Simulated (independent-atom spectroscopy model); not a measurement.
Calculated for a thin film: kinematic factor at the mean atomic weight, Rutherford cross section in the laboratory frame with L'Ecuyer screening, area = atoms × cross section. Energy loss, isotope splitting and nuclear resonances are left out, resolution is ideal, and atoms about as light as the ion give no peak. Conditions: 2.3 MeV ⁴He ions, scattering angle 160°.

Question: Which composition gives this spectrum?

```
energy (keV)  relative intensity
         599                 1.3
        2060               100.0
```

In this model the signal per atom, relative to the largest, is 0.00837 for the peak at 599, 1.00 for the peak at 2060.

A. Pr₂C₃
B. Pr₂C₅
C. Pr₂C
D. Pr₃C

Answer: A. Assignments: 599 C, 2060 Pr. Intensity over signal per atom gives C 1.3/0.00837 ≈ 150, Pr 100.0/1.00 ≈ 100, in the ratio 3 : 2.
